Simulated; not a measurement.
# Bi₂Se₃ and its competing phases

Method: DFT PBE, scalar-relativistic, plane waves, PAW. All cells share a 420 eV cutoff and Γ-centred k meshes spaced about 0.3 Å⁻¹ or finer (0.25 for metals, 2π included). No spin polarisation.

Energies over the elements count from the elements' standard structures at the same level, with no fitted energy shifts.

Temperature and zero-point effects are left out. Weakly bound directions are ill-defined at this level, which has no dispersion term (P-3m1, R-3m), and this can change margins and order among such cells. Spin–orbit coupling, which can matter for Bi, is left out. The reference form of Se is held partly by dispersion forces, which this level lacks.

The competitors are the elements and 6 reference phases of this chemical system (from databases or known types: Bi2Se3, Bi3Se4, Bi4Se3, Bi8Se9, BiSe, BiSe2), relaxed at the same level; other known phases may be missing.

The candidate was reached from: Mg3As2 type (P-3m1).

```yaml
crystal:
  lattice:
    - [4.18493, 0.00000, 0.00000]
    - [-2.09246, 3.62425, 0.00000]
    - [0.00000, 0.00000, 10.68594]
  atoms:
    - { symbol: Bi, position: [0.66667, 0.33333, 0.81748] }
    - { symbol: Bi, position: [0.33333, 0.66667, 0.18252] }
    - { symbol: Se, position: [0.66667, 0.33333, 0.32910] }
    - { symbol: Se, position: [0.33333, 0.66667, 0.67090] }
    - { symbol: Se, position: [0.00000, 0.00000, 0.00000] }
```

Task: Is it stable, and against what?

Result: Too close to call. Its formation energy is -0.391 eV/atom. The lowest competing phase at this composition is this:

```
 phase     space group             source  share of atoms  ΔE_f (eV/atom)
Bi2Se3  R-3m (No. 166)  Materials Project          1.0000          -0.392
```

The candidate lies level with this phase within the noise. The candidate matches no cell in the subsets of the Crystallography Open Database and the Materials Project at hand.
